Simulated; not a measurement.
Unnamed-code input:

Unnamed-code input:
```yaml
crystal:
  lattice:
    - [0.0, 2.614877517, 2.614877517]
    - [2.614877517, 0.0, 2.614877517]
    - [2.614877517, 2.614877517, 0.0]
  atoms:
    - { symbol: Mg, position: [0.0, 0.0, 0.0] }
    - { symbol: S, position: [0.5, 0.5, 0.5] }
kpoints:
  mp_grid: { grid: [9, 9, 9] }
  band_path:
    path:
      - [[0.0, 0.0, 0.0], [0.5, 0.0, 0.5], [0.625, 0.25, 0.625]]  # Γ-X-U
      - [[0.375, 0.375, 0.75], [0.0, 0.0, 0.0], [0.5, 0.5, 0.5], [0.5, 0.25, 0.75], [0.5, 0.0, 0.5]]  # K-Γ-L-W-X
      - [VBM, CBM]
    npoints: 18
basis: { xc_grid: 2 }
hamiltonian:
  xc: pbe
  pseudopotentials: { kind: paw }
scf:
  n_extra_bands: 8
  convergence: { dr2_threshold: 0.0000000001 }
  occupations: { method: fixed }
checkpoint: { write: static.run }
output:
  forces: true
  stress: true
  eigenvalues: true
  cutoff_correction: 700 eV
  dos:
    e_range: [-15.0, 12.0]
    de: 0.05
    nscf_kmesh: { grid: [14, 14, 14] }
    projected: { site_lists: { cell: [Mg, S] } }
```

Output (shortened):

```
Pseudopotentials: kind: paw
Pseudopotential: Mg, paw, valence charge 10
Pseudopotential: S, paw, valence charge 6
Functional definition: PBE
Crystal: 2 atoms, lattice volume = 35.759 Å³
Basis set: ecut = 420 eV, 725 PW (Γ), exchange–correlation on 50×50×50 points (8 copies of the dense FFT grid, shifted against one another)
Bands: 16, of which v1, the nominal top of the filled ones, is band 8 counted from 1 (7 counted from 0)
Symmetry: 48 space group operations
Space group: Fm-3m (ITA 225), of the structure as read, at distance tolerance 3.3e-5 Å
k-points: 35 of 729
Initial wavefunctions: pseudopotential atomic-orbital guess
Eigensolver: davidson
Functional: x = pbe(κ = 0.804, μ = 0.2195149727645171), c = pbe(β = 0.06672455060314922)
SCF iter   1: F=—  HF=-2828.749046 eV  |F-HF|=—  |Δ(HF+E_count)|=         —  Δρ=3.86e-4  dr2=3.93e-5  ethr=1.77e-3  ⟨swp⟩=5.7  Hψ=2699  notcnv=0  defer=197
all-band conjugate gradients solve this SCF's bands
preconditioner: auto → none
SCF iter   2: F=—  HF=-2828.748894 eV  |F-HF|=—  |Δ(HF+E_count)|=   1.52e-4  Δρ=3.09e-4  dr2=4.54e-5  ethr=2.46e-7  ⟨swp⟩=3.1  Hψ=1273  notcnv=0  defer=206
SCF iter   3: F=—  HF=-2828.748911 eV  |F-HF|=—  |Δ(HF+E_count)|=   1.75e-5  Δρ=1.39e-4  dr2=6.95e-6  ethr=2.46e-7  ⟨swp⟩=2.0  Hψ=605  notcnv=0  defer=199
SCF iter   4: F=—  HF=-2828.748914 eV  |F-HF|=—  |Δ(HF+E_count)|=   2.33e-6  Δρ=7.77e-5  dr2=3.17e-6  ethr=4.34e-8  ⟨swp⟩=1.3  Hψ=516  notcnv=0  defer=113
SCF iter   5: F=—  HF=-2828.748913 eV  |F-HF|=—  |Δ(HF+E_count)|=   2.80e-7  Δρ=3.49e-5  dr2=7.05e-7  ethr=1.98e-8  ⟨swp⟩=1.3  Hψ=507  notcnv=0  defer=92
SCF iter   6: F=—  HF=-2828.748912 eV  |F-HF|=—  |Δ(HF+E_count)|=   9.87e-7  Δρ=8.06e-6  dr2=3.82e-8  ethr=4.41e-9  ⟨swp⟩=2.0  Hψ=557  notcnv=0  defer=92
SCF iter   7: F=—  HF=-2828.748912 eV  |F-HF|=—  |Δ(HF+E_count)|=   1.12e-8  Δρ=2.12e-6  dr2=2.71e-9  ethr=2.39e-10  ⟨swp⟩=2.1  Hψ=580  notcnv=0  defer=92
SCF iter   8: F=-2828.748912 eV  HF=-2828.748912 eV  |F-HF|=3.96e-11  |Δ(HF+E_count)|=  8.35e-10  Δρ=3.00e-7  dr2=5.52e-11  ethr=1.00e-12  ⟨swp⟩=8.4  Hψ=3149  notcnv=0
SCF 1 converged in 8 iterations: F = -2828.748912 eV  dr2 = 5.52e-11
NSCF: frozen V_eff on 16 k-points
NSCF: frozen V_eff on 16 k-points
NSCF: frozen V_eff on 16 k-points
NSCF: frozen V_eff on 5 k-points
NSCF: frozen V_eff on 5 k-points
NSCF: frozen V_eff on 11 k-points
NSCF: frozen V_eff on 9 k-points
NSCF: frozen V_eff on 5 k-points
NSCF: frozen V_eff on 9 k-points
NSCF: frozen V_eff on 4 k-points
NSCF: frozen V_eff on 6 k-points
NSCF: frozen V_eff on 4 k-points
NSCF: frozen V_eff on 6 k-points
NSCF: frozen V_eff on 4 k-points
NSCF: frozen V_eff on 129 k-points
NSCF: frozen V_eff on 104 k-points
SCF converged after 8 iterations
Free energy (F): -2828.748912 eV
Harris-Foulkes:  -2828.748912 eV  (|F-HF|=3.96e-11)
Internal energy: -2828.748912 eV  (E = F + TS)
E sigma→0 (E₀):  -2828.748912 eV
Estimated correction to a cutoff of 700 eV: -0.000522 eV
Fermi energy:    6.214313 eV
--- Per-component energies (eV) ---
  E_band       = -334.532520
  E_kinetic    = 184.897478
  E_local      = -1673.501731  (includes V_loc(G=0)·N_el)
  E_nonlocal   = 123.390465
  E_hartree    = 595.616993
  E_xc         = -127.570960
  E_vxc        = -126.803560  (∫ρ·V_xc dr)
  E_paw        = -893.120958  (= ΣΔE_a)
  E_vpaw       = -33.749130  (= ΣTr[D̂ρ^β])
  E_aug_tail   = -0.000001  (compensation charges beyond the density's cutoff)
  E_ewald      = -1038.460198
  E_smearing   =  0.000000  (= −TS)
  E_closure    = 0.000000  (closes the sum)
  Σ components = -2828.748912   (vs F -2828.748912, Δ=0.00e0)
  [band-id]    e_kinetic+e_local+e_nonlocal+2·e_hartree+e_vxc+e_vpaw+e_augmentation_tail = -334.532493   (vs E_band -334.532520, Δ=2.72e-5)
--- Forces (eV/Å), atoms counted from 1 ---
  atom   1  Mg     0.00000000     0.00000000     0.00000000
  atom   2  S      0.00000000     0.00000000     0.00000000
  max |Σ_I F_I| component: 0.0 eV/Å
--- Stress (GPa, compression-positive) ---
        0.000864       0.000000       0.000000
        0.000000       0.000864       0.000000
        0.000000       0.000000       0.000864
  P = ⅓ Tr σ = 0.0009 GPa (0.009 kbar)
  The stress holds the Pulay correction. Without it, at fixed plane waves, as pw.x and ABINIT print it: P = -0.0032 GPa
  The stress includes an estimate of the error left by incomplete SCF convergence (largest component -0.0002 GPa).
--- Band table (eV; the first three rows and the last of 35) ---
  k-point 0: bands = ["-68.5377", "-35.2893", "-35.2893", "-35.2893", "-6.3660", "6.2143", "6.2143", "6.2143", "9.8179", "14.1400", "14.1400", "14.1400", "16.4575", "16.4575", "18.7157", "19.3354"]
  k-point 1: bands = ["-68.5377", "-35.2900", "-35.2894", "-35.2894", "-6.2483", "5.3588", "6.1357", "6.1357", "10.5022", "13.8511", "14.3483", "14.3483", "15.9140", "15.9140", "18.9023", "19.9213"]
  k-point 2: bands = ["-68.5376", "-35.2918", "-35.2897", "-35.2897", "-5.9224", "3.8272", "5.9526", "5.9526", "11.1175", "14.1441", "14.1573", "14.1573", "16.1198", "16.1198", "18.1916", "22.5031"]
  k-point 34: bands = ["-68.5373", "-35.2936", "-35.2928", "-35.2915", "-4.7303", "2.7471", "3.3084", "4.1472", "11.3402", "13.5650", "13.8537", "15.2619", "19.6924", "19.9520", "22.2517", "22.2952"]
  band table: 16 of 16 bands, residual norms ≤ 1.0e-3 eV
```

Cost: around 6 core-seconds (rough) on shared cores.

Symmetry was held in the PBE relaxation.

Potentials: the later of the program's two PAW sets.

The unnamed code is a plane-wave DFT program.
